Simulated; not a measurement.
**Y3Th**

The computed numbers are results of LDA, scalar-relativistic (no spin polarisation) in a plane-wave PAW code at 420 eV, Γ-centred 10×10×10 mesh, 0.05 eV Gaussian smearing. The datasets are the program's generated set soft_2.

```xyz
4
Lattice="-2.5205 2.5205 4.9110 2.5205 -2.5205 4.9110 2.5205 2.5205 -4.9110" Properties=species:S:1:pos:R:3 pbc="T T T"
Th    0.0000    0.0000    0.0000
Y     0.0000    2.5205    2.4555
Y     2.5205    0.0000    2.4555
Y     0.0000    0.0000    4.9110
```

The chain of runs began from a structure of the Materials Project database, expanded in volume; all values here are this work's own. Such entries can be computed or ordered models and not known phases.

At this volume the pressure is -2.3 GPa, so the search was stopped short, and this level's equilibrium lies at a smaller volume.

The cell has space group I4/mmm (read at 0.01 Å). In it the stress is -2.38, -2.38, -2.28, 0.00, 0.00, 0.00 GPa, so the shape isn't fully relaxed, and the largest force component 0.000 eV/Å. Each change below starts from this cell, without further relaxation. Stress is in GPa, positive in compression, in the order xx, yy, zz, yz, xz, xy; energies are counted from the cell above and are free energies with the smearing's entropy, which match forces and stress in a metal.

One atom was moved along a Cartesian axis, and these forces appeared. Which atom, and about how far?
| atom | Fx (eV/Å) | Fy | Fz |
| --- | --- | --- | --- |
| Th1 | 0.000 | 0.169 | 0.000 |
| Y2 | 0.000 | 0.251 | -0.045 |
| Y3 | 0.000 | 0.251 | 0.045 |
| Y4 | 0.000 | -0.672 | 0.000 |

Atom 4 (Y) is moved by 0.20 Å along y; the energy changes by 67.5 meV per cell.

A single strain component, atoms carried along, gave the stress -2.38, -2.38, -2.27, 0.00, -0.38, 0.00. Which component, and about how large?

An engineering strain of 1 % in xz; the energy changes by 1.4 meV per cell.

Scalar-relativistic only: spin–orbit splittings of the heavy atoms' levels are missing.

Timing: 3 timed runs behind this (LDA single point; inputs of 4 atoms) took 14 to 29 s of wall time each, on 4 threads (processor not recorded). Launch command: `dft run input.yaml --threads 4 --pin off --max-ram 4096MiB --backend cpu --events-out ev --progress --plain --runs-dir out`. The program was a development build.
